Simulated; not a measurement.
SiGe: one atom moved along a line

The calculation used DFT PBE, scalar-relativistic, plane waves, PAW. The runs took a 420 eV cutoff, a Γ-centred 12×12×6 mesh and Gaussian smearing (0.03 eV). No spin polarisation. Energies are free energies at this smearing, counted from the undisturbed cell; pressure is positive in compression.

Zero of the scan (relaxed at this level; it needn't be the usual structure):

```yaml
crystal:
  lattice:
    - [3.94297, 0.00000, 0.00000]
    - [-1.97148, 3.41471, 0.00000]
    - [0.00000, 0.00000, 6.50999]
  atoms:
    - { symbol: Si, position: [0.66667, 0.33333, 0.87464] }
    - { symbol: Si, position: [0.33333, 0.66667, 0.37464] }
    - { symbol: Ge, position: [0.66667, 0.33333, 0.50036] }
    - { symbol: Ge, position: [0.33333, 0.66667, 0.00036] }
```

Atom 3 (Ge) is moved by x along the Cartesian unit vector (0.000, 1.000, 0.000); the cell and all other atoms stay fixed.

| x (Å) | ΔE (meV/cell) | force along x on the moved atoms (eV/Å) | pressure (GPa) | gap on the mesh (eV) |
| --- | --- | --- | --- | --- |
| -0.6000 | 3025.2 | 12.40 | 9.6 | 0.00 |
| -0.4000 | 1169.9 | 6.58 | 3.6 | 0.00 |
| -0.2000 | 258.6 | ? | ? | 0.00 |
| 0.0000 | 0.0 | 0.00 | 0.0 | 0.38 |
| 0.1000 | 53.1 | -1.02 | 0.2 | 0.12 |
| 0.2000 | ? | -1.81 | ? | 0.00 |
| 0.3000 | 405.0 | -2.30 | 1.0 | 0.00 |
| 0.4000 | 652.4 | -2.61 | 1.6 | 0.00 |
| 0.5000 | 921.5 | -2.74 | 2.3 | 0.00 |
| 0.6000 | ? | ? | 2.9 | 0.00 |

Where the gap reads zero the k-mesh, chosen for the insulator, is on the coarse side.

(1) Give the withheld values.

Results:

(1) force along x on the moved atoms (eV/Å) at x (Å) = -0.2000: 2.75; pressure (GPa) at x (Å) = -0.2000: 0.8; ΔE (meV/cell) at x (Å) = 0.2000: 196.7; pressure (GPa) at x (Å) = 0.2000: 0.5; ΔE (meV/cell) at x (Å) = 0.6000: 1194.7; force along x on the moved atoms (eV/Å) at x (Å) = 0.6000: -2.70.

Run times: 10 of the runs behind this (PBE single point; inputs of 4 atoms) took 3.9 to 17 s of wall time each (median 12 s), on one thread of AMD EPYC 9R45 (Zen 5). Launch command: `dft run input.yaml --threads 1 --pin off --max-ram 2560MiB --backend cpu --events-out ev --progress --plain --runs-dir out`. The hosts were shared, and the program was a development build.
